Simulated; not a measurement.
Input file for the program:

Input:
```yaml
crystal:
  lattice:
    - [3.6993221232, 0.0, 0.0]
    - [-1.8496610616, 3.2037069355, 0.0]
    - [0.0, 0.0, 5.15595]
  atoms:
    - { symbol: Zn, position: [0.0, 0.0, 0.0] }
    - { symbol: Zn, position: [0.0, 0.0, 0.5] }
    - { symbol: S, position: [0.3333333333, 0.6666666667, 0.25] }
    - { symbol: S, position: [0.6666666667, 0.3333333333, 0.75] }
kpoints:
  mp_grid: { grid: [8, 8, 5] }
basis: { xc_grid: 2 }
hamiltonian:
  xc: pbe
  pseudopotentials: { kind: paw }
scf:
  occupations: { method: gaussian, width: 0.05 }
relax:
  f_tol: 0.02
  max_steps: 150
  cell: {}
output: { eigenvalues: true }
```

Output (shortened):

```
Pseudopotential: Zn, paw, valence charge 12
Pseudopotential: S, paw, valence charge 6
Functional definition: PBE
Crystal: 4 atoms, lattice volume = 61.106 Å³
Basis set: ecut = 420 eV, 1229 PW (Γ), exchange–correlation on 50×50×72 points (8 copies of the dense FFT grid, shifted against one another)
Bands: 22, of which v1, the nominal top of the filled ones, is band 18 counted from 1 (17 counted from 0)
Symmetry: 24 space group operations
Space group: P63/mmc (ITA 194), of the structure as read, at distance tolerance 3.9e-5 Å
k-points: 30 of 320
SCF 1 converged in 6 iterations: F = -8443.556316 eV  dr2 = 9.12e-8
relax step   1: F+E_penalty+E_count = -8443.55631602 eV  Δ(F+E_penalty+E_count) = +0.000e0 eV  max|allowed force component| = 3.701e-16 eV/Å  Δτ_max = 0.0000 Å  P = +11.355 GPa  Ω = 61.106 Å³  (6 SCF iters, dr2 threshold 1.00e-7 eV, accepted)
Crystal: 4 atoms, lattice volume = 64.269 Å³
Basis set: ecut = 420 eV, 1255 PW (Γ), exchange–correlation on 50×50×72 points (8 copies of the dense FFT grid, shifted against one another)
SCF 2 converged in 6 iterations: F = -8443.887761 eV  dr2 = 2.34e-7
relax step   2: F+E_penalty+E_count = -8443.88776060 eV  Δ(F+E_penalty+E_count) = -3.314e-1 eV  max|allowed force component| = 9.252e-17 eV/Å  Δτ_max = 0.0000 Å  P = +4.965 GPa  Ω = 64.269 Å³  energy of the carried Pulay correction = -2.004e-3 eV  (6 SCF …
Crystal: 4 atoms, lattice volume = 66.252 Å³
Basis set: ecut = 420 eV, 1279 PW (Γ), exchange–correlation on 50×50×72 points (8 copies of the dense FFT grid, shifted against one another)
SCF 3 converged in 6 iterations: F = -8444.051142 eV  dr2 = 1.28e-7
relax step   3: F+E_penalty+E_count = -8444.05114154 eV  Δ(F+E_penalty+E_count) = -1.634e-1 eV  max|allowed force component| = 5.274e-16 eV/Å  Δτ_max = 0.0000 Å  P = +1.607 GPa  Ω = 66.252 Å³  energy of the carried Pulay correction = -3.199e-3 eV  (6 SCF …
Crystal: 4 atoms, lattice volume = 67.074 Å³
Basis set: ecut = 420 eV, 1303 PW (Γ), exchange–correlation on 50×50×72 points (8 copies of the dense FFT grid, shifted against one another)
SCF 4 converged in 6 iterations: F = -8444.097832 eV  dr2 = 3.54e-8
relax step   4: F+E_penalty+E_count = -8444.09783228 eV  Δ(F+E_penalty+E_count) = -4.669e-2 eV  max|allowed force component| = 1.665e-16 eV/Å  Δτ_max = 0.0000 Å  P = +0.174 GPa  Ω = 67.074 Å³  energy of the carried Pulay correction = -3.671e-3 eV  (6 SCF …
Crystal: 4 atoms, lattice volume = 67.177 Å³
SCF 5 converged in 4 iterations: F = -8444.097853 eV  dr2 = 3.22e-8
relax step   5: F+E_penalty+E_count = -8444.09785264 eV  Δ(F+E_penalty+E_count) = -2.037e-5 eV  max|allowed force component| = 4.672e-16 eV/Å  Δτ_max = 0.0000 Å  P = +0.031 GPa  Ω = 67.177 Å³  energy of the carried Pulay correction = -3.732e-3 eV  (4 SCF …
Crystal: 4 atoms, lattice volume = 67.177 Å³
Basis set: ecut = 420 eV, 1303 PW (Γ), exchange–correlation on 50×50×80 points (8 copies of the dense FFT grid, shifted against one another)
SCF 6 converged in 7 iterations: F = -8444.105678 eV  dr2 = 2.34e-11
relax step   6: F+E_penalty+E_count = -8444.10567836 eV  Δ(F+E_penalty+E_count) = -7.826e-3 eV  max|allowed force component| = 4.672e-16 eV/Å  Δτ_max = 0.0000 Å  P = +0.166 GPa  Ω = 67.177 Å³  stress off target by 4.33e-1 GPa  SCF on the basis re-selected at …
Crystal: 4 atoms, lattice volume = 67.288 Å³
SCF 7 converged in 3 iterations: F = -8444.105885 eV  dr2 = 2.17e-7
relax step   7: F+E_penalty+E_count = -8444.10588549 eV  Δ(F+E_penalty+E_count) = -2.071e-4 eV  max|allowed force component| = 3.099e-16 eV/Å  Δτ_max = 0.0000 Å  P = +0.012 GPa  Ω = 67.288 Å³  energy of the carried Pulay correction = -5.914e-5 eV  (3 SCF …
Crystal: 4 atoms, lattice volume = 67.288 Å³
SCF 8 converged in 6 iterations: F = -8444.105949 eV  dr2 = 1.81e-11
relax step   8: F+E_penalty+E_count = -8444.10594940 eV  Δ(F+E_penalty+E_count) = -6.391e-5 eV  max|allowed force component| = 4.117e-16 eV/Å  Δτ_max = 0.0000 Å  P = +0.011 GPa  Ω = 67.288 Å³  stress off target by 3.84e-2 GPa  SCF on the basis re-selected at …
SCF converged after 6 iterations
Free energy (F): -8444.105949 eV
Harris-Foulkes:  -8444.105949 eV  (|F-HF|=7.28e-12)
Internal energy: -8444.105949 eV  (E = F + TS)
E sigma→0 (E₀):  -8444.105949 eV
Fermi energy:    8.329717 eV
--- Per-component energies (eV) ---
  E_band       = 81.068970
  E_kinetic    = 475.376720
  E_local      = -3701.190668  (includes V_loc(G=0)·N_el)
  E_nonlocal   = 1291.466004
  E_hartree    = 1553.725635
  E_xc         = -467.144598
  E_vxc        = -277.143243  (∫ρ·V_xc dr)
  E_paw        = -4862.880365  (= ΣΔE_a)
  E_vpaw       = -814.890380  (= ΣTr[D̂ρ^β])
  E_aug_tail   = -0.000709  (compensation charges beyond the density's cutoff)
  E_ewald      = -2733.457969
  E_smearing   =  0.000000  (= −TS)
  E_closure    =  0.000000  (closes the sum)
  Σ components = -8444.105949   (vs F -8444.105949, Δ=0.00e0)
--- Forces (eV/Å), atoms counted from 1 ---
  atom   1  Zn     0.00000000     0.00000000     0.00000000
  atom   2  Zn     0.00000000     0.00000000     0.00000000
  atom   3  S      0.00000000     0.00000000     0.00000000
  atom   4  S      0.00000000     0.00000000     0.00000000
  max |Σ_I F_I| component: 5.55e-17 eV/Å
--- Stress (GPa, compression-positive) ---
       -0.002180       0.000000       0.000000
        0.000000      -0.002180       0.000000
        0.000000       0.000000       0.038352
  P = ⅓ Tr σ = 0.0113 GPa (0.113 kbar)
--- Band table (eV; the first three rows and the last of 30) ---
  k-point 0: bands = ["-5.7002", "-4.0899", "0.9765", "1.3526", "1.3526", "1.4320", "1.7108", "1.7108", "1.7262", "1.7262", "1.9218", "1.9218", "2.8813", "7.3091", "7.3091", "7.4505", "7.8827", "7.8827", "9.4025", "11.6081", "14.5935", "14.5935"]
  k-point 1: bands = ["-5.5864", "-4.3089", "1.2046", "1.3891", "1.3891", "1.4642", "1.6957", "1.6957", "1.7257", "1.7257", "1.8911", "1.8911", "3.0321", "6.4805", "7.3794", "7.3794", "7.8432", "7.8432", "10.2242", "11.6758", "14.5584", "14.5584"]
  k-point 2: bands = ["-5.2617", "-4.7874", "1.4862", "1.4862", "1.4950", "1.5267", "1.6061", "1.6061", "1.7669", "1.7669", "1.8269", "1.8269", "3.7103", "4.9836", "7.5478", "7.5478", "7.7248", "7.7248", "11.2418", "11.7011", "14.6248", "14.6248"]
  k-point 29: bands = ["-3.8941", "-3.8634", "1.3650", "1.3879", "1.4834", "1.5747", "1.6072", "1.7775", "1.8180", "1.8311", "2.0309", "2.0960", "2.8049", "3.1444", "4.1723", "4.4988", "7.2517", "7.5608", "10.6943", "12.0455", "12.7908", "13.4766"]
--- Relaxed structure (6 steps of the walk, 6 accepted, 2 SCFs on fresh bases) ---
  F+E_penalty+E_count = -8444.10594940 eV   max|allowed force component| = 4.117e-16 eV/Å   (the final SCF, on the basis selected at the relaxed cell)
  cell:  # Å, volume = 67.2882 Å³
    - [3.6251972003199926, 0.0, 0.0]
    - [-1.8125986001599963, 3.1395128692053387, 7.506518853005142e-18]
    - [0.0, 1.2080766642993405e-17, 5.912145241662779]
  atoms:
    - { symbol: Zn, position: [0.0, 0.0, 0.0] }
    - { symbol: Zn, position: [0.0, 0.0, 0.49999999999999994] }
    - { symbol: S, position: [0.3333333333333333, 0.6666666666666666, 0.24999999999999997] }
    - { symbol: S, position: [0.6666666666666666, 0.3333333333333333, 0.7499999999999999] }
```

Cost: very roughly 23 core-seconds on shared cores.

Space group P6_3/mmc (NiAs type). The start of the workflow was typed in or built on a structure type; neither database checked (COD, Materials Project) lists it. It is not the phase usual at ambient conditions (space group No. 186, 216). Symmetry was held in the PBE relaxation; its stability against distortions is not shown here.

Potentials: the later of the program's two PAW sets.

The program is a plane-wave DFT code.
